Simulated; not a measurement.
A comparison from first-principles data. A cold calorimeter or bolometer resolves small energies when its absorber holds little heat, and in an insulator that falls as (T/Θ)³.

sapphire serves as the reference. A cube of 10 mm edge at 2 K; all rows have a gap at this level.

Computed with a plane-wave PAW program. Debye temperature: r²SCAN, elastic tensor, Hill average; volume per atom, density: r²SCAN, relaxed cell.

Runs started from generated or typed cells of the structure named: BaHfO3. Over 15 meV/atom above the lowest phase of their formula at hand: polar orthorhombic HfO2 (21 meV/atom, r²SCAN). Spin–orbit coupling is left out unless named.

```tsv
crystal	Debye temperature (K)	V (Å³/atom)	density (g/cm³)
sapphire (α-Al2O3), reference	1040	8.50	3.99
HfSiO4 (I4₁/amd)	610	10.78	6.95
polar orthorhombic HfO2 (Pca2₁)	500	11.13	10.47
BaHfO3 (cubic perovskite)	491	14.58	8.29
```

The figures follow from the printed values by these rules: C per volume = 1944 J/(K·mol)(T/Θ)³/(0.6022 V) = 3228 (T/Θ)³/V; thermodynamic noise = √(k_B T² C_total); relative noise = noise/noise_ref.

Question: Compute C, noise and relative noise for HfSiO4, showing the steps.

Answer: 
1. C = 3228 × (2/610)³/10.78 = 1.055e-5 J/K per cm³
2. noise: 2 × √(1.3806×10⁻²³ × 1.055e-5 × 1.00)/1.602×10⁻¹⁹ = 150700 eV
3. relative noise: 150700/76240 = 1.98

Question: Rank all rows by relative noise, lowest first.

Answer: The same steps for every row:

| crystal | C (J/K per cm³) | noise (eV) | noise (relative) |
|---|---|---|---|
| sapphire (α-Al2O3), reference | 2.701e-6 | 76240 | 1.00 |
| HfSiO4 (I4₁/amd) | 1.055e-5 | 150700 | 1.98 |
| polar orthorhombic HfO2 (Pca2₁) | 1.856e-5 | 200000 | 2.6 |
| BaHfO3 (cubic perovskite) | 1.496e-5 | 179400 | 2.4 |

In order of relative noise, lowest first: sapphire (1.00 ± 0.060), HfSiO4 (1.98 ± 0.12), BaHfO3 (2.4 ± 0.14), polar orthorhombic HfO2 (2.6 ± 0.16). The ± follows from allowances picked for this note (Debye temperature 4 %, volume per atom 1 %), carried to first order and added in quadrature, each row's own inputs moving alone; neighbours count as tied if closer than their two ± added in quadrature. Taken from the unrounded ratios of the noises, no two neighbours here are tied. On this figure 0 of 3 candidates do clearly better than the reference.

Θ comes from averaged elastic constants. Free carriers, two-level defects, nuclear spins and metal films add heat capacity that the Debye law lacks. Where several phases of a formula are at hand, those over 0.1 eV/atom above the lowest were not drawn (by r²SCAN where it compared them, else by the largest value; a layered or molecular lowest phase counts only with a dispersion term); other phases could lie lower still. Rows were sampled with a lean to familiar crystals, related or not, whatever their agreement with measurement; tables with many equal figures were not kept. Limits of the draw: gap over 1 eV but for Si, Ge and GaAs, no magnets; for moduli and speeds, an anisotropy index under 2.5, no layered crystals; no unfamiliar magnets, and cubic perovskites only if shown or known to be stable. As a rule kept out of such tables: 4f compounds, open-shell compounds run without a Hubbard term, cells found unstable in the tests at hand, cells close to a higher symmetry, and runs set to a pressure or over 12 % in volume from the crystal's fullest run.
